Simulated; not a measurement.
According to PBE (plane waves, PAW), V2SiN in the hexagonal phase (P6_3/mmc; V on 4f, Si on 2d, N on 2a) relaxes to a = 2.929 Å, c = 12.069 Å. N has 6 nearest neighbours from 2.01 Å (octahedral). Its formation energy from the elements is -0.77 eV/atom, with no fitted shifts.

Electronic character: metallic (no gap). The magnetic state found is non-magnetic (starting moments vanished).

An equation-of-state fit gives a bulk modulus of 202 GPa.

The start of the workflow was typed in or built on a structure type; neither database checked (COD, Materials Project) lists it. Whether it is the stable phase at ambient conditions was not checked. Symmetry was held in the PBE relaxation; its stability against distortions is not shown here. The workflow began spin-polarised and lost its moments. The references are the lowest solids computed at this level, not always the standard phases (solids in place of the gases).

Potentials: the later of the program's two PAW sets.
